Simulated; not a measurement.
In the unnamed program at the r²SCAN+D4 level (PAW), Na in the hcp (Mg type) structure (P6_3/mmc) relaxes to a = 3.775 Å, c = 6.102 Å. Na has 12 nearest neighbours from 3.75 Å (anticuboctahedral).

Electronic character: metallic (no gap).

The first step of the workflow began from a Materials Project structure, measured or hypothetical; the Crystallography Open Database files this formula in space group No. 194, but the cells were not matched. It is not the phase usual at ambient conditions (space group No. 229). The cell keeps a stress of up to 0.2 GPa. The r²SCAN+D4 relaxation kept the symmetry of its start; whether a distortion lowers the energy is not shown. The pairwise dispersion correction was not fitted to metals. Axis ratios of metals converge slowly with the k-mesh, so a and c are less sure than the volume.

Potentials: the later of the program's two PAW sets.
